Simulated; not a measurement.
GaAs (space group P4/mmm)

```
GaAs
1.0
    2.64776     0.00000     0.00000
    0.00000     2.65149     0.00000
    0.00000     0.00000     5.29889
Ga As
1 1
Direct
  0.00000   0.00000   0.50000
  0.00000   0.00000   0.00000
```

The slice is a (001) plane (indices of the conventional cell) through the point (0.000, 0.000, 0.000) (fractional), spanned by u = [100] and v = [010] in vectors of this cell: u (2.65 Å) and v (2.65 Å, at 90° to u). It covers one period; positions are fractions (u, v).

Computed with LDA (plane waves to 420 eV, PAW, scalar-relativistic). k mesh 17×17×9. Near the nuclei the fields are pseudised (PAW); where an atom keeps semicore shells as valence, they peak there. GaAs was relaxed with its symmetry unable to fall. The relaxation of GaAs began in Pmm2 and ended in this group. This structure of GaAs comes from the Materials Project and wasn't matched to a measured cell, so whether it has been observed is unchecked; the measured ambient cells at hand have space group No. 216.

Q: What is the valence density on the shortest As–As line in this plane (2.65 Å), at its midpoint?

A: 0.37 e/Å³.

Q: What is the ELF at the midpoint of the shortest As–As line in this plane (2.65 Å)?

A: 0.58.

Q: Sketch the electrostatic potential energy of an electron, from the cell's mean on this plane as a map.

A: 
```tsv
v \ u	0.00	0.12	0.25	0.38	0.50	0.62	0.75	0.88
0.94	x	x	x	<-3.0	1.1	<-3.0	x	x
0.84	x	x	x	-2.7	2.2	-2.7	x	x
0.75	x	x	x	1.2	3.7	1.2	x	x
0.66	x	x	-0.5	3.6	5.0	3.6	-0.5	x
0.56	-0.4	0.8	3.1	5.0	5.7	5.0	3.1	0.8
0.47	0.7	1.6	3.6	5.2	5.9	5.2	3.6	1.6
0.38	x	<-3.0	1.2	4.2	5.3	4.2	1.2	<-3.0
0.28	x	x	x	2.1	4.2	2.1	x	x
0.19	x	x	x	-1.3	2.7	-1.3	x	x
0.09	x	x	x	<-3.0	1.4	<-3.0	x	x
0.00	x	x	x	x	0.9	x	x	x
```

Values: electrostatic potential energy of an electron, from the cell's mean, in eV. Points within 1 Å of a nucleus are blanked (x), as the pseudised field means little there. Values under -3 eV are set to -3. The zero, the cell's mean, hangs on the PAW cores.
